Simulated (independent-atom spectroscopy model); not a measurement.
**Sr₃Li₃Ni₄N₄: electron backscattering and penetration**

Material: Sr₃Li₃Ni₄N₄, density 3.968 g/cm³ (from a DFT-relaxed cell). Monte Carlo simulation with 6000 electron tracks, free-atom Dirac elastic cross sections and the Joy-Luo stopping power; no straggling, secondaries or channelling.

Input settings:

```yaml
task: "sem"
elements: ["Sr", "Li", "Ni", "N"]
counts: [3, 3, 4, 4]
density: 3.968   # g/cm^3
beam_energy: [3, 25, 50]   # keV
tilt: 60   # deg
```

Beam tilt 60° from the normal.

```csv
beam (keV),backscatter coefficient,mean exit energy / beam energy,depth holding 99 % of tracks (nm),median deposition depth (nm),radius holding 90 % of exits (nm)
3,0.47,0.73,98,23,62
25,0.49,0.78,2900,800,1900
50,0.50,0.78,9600,2600,6200
```

Run: 1.5 s of CPU time on 1 thread of Intel(R) Xeon(R) Processor @ 2.60GHz (shared host), peak memory 0.87 GiB.
